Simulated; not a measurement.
An input:

Input:
```yaml
crystal:
  lattice:
    - [2.7400001704, 0.0, 0.0]
    - [-1.3700000852, 2.372909754, 0.0]
    - [0.0, 0.0, 4.39496]
  atoms:
    - { symbol: Tc, position: [0.3333333333, 0.6666666667, 0.75] }
    - { symbol: Tc, position: [0.6666666667, 0.3333333333, 0.25] }
kpoints:
  mp_grid: { grid: [14, 14, 8] }
basis: { xc_grid: 2 }
hamiltonian:
  xc: lda
  pseudopotentials: { paw: { folder: ./paw }, kind: paw }
scf:
  occupations: { method: gaussian, width: 0.1 }
relax:
  f_tol: 0.02
  max_steps: 150
  cell: {}
output: { eigenvalues: true }
```

### Question
How many symmetry operations and irreducible k-points will the run report?

### Answer
24 operations, 120 of 1568 k-points.

### Question
With a cutoff of 500 eV, how many plane waves are there at Γ in the starting cell?

### Answer
713.

It took roughly 26 core-seconds on shared server cores.

Space group P6_3/mmc (hcp (Mg type)). The LDA relaxation kept the symmetry of its start. No spin polarisation was allowed.

Potentials: the earlier of the program's two PAW sets (Tc and Pm come from another file). The files were generated under PBE; for other functionals the program regenerates the frozen cores, and for LDA and PBEsol the local potential too.

The program is a plane-wave DFT code.
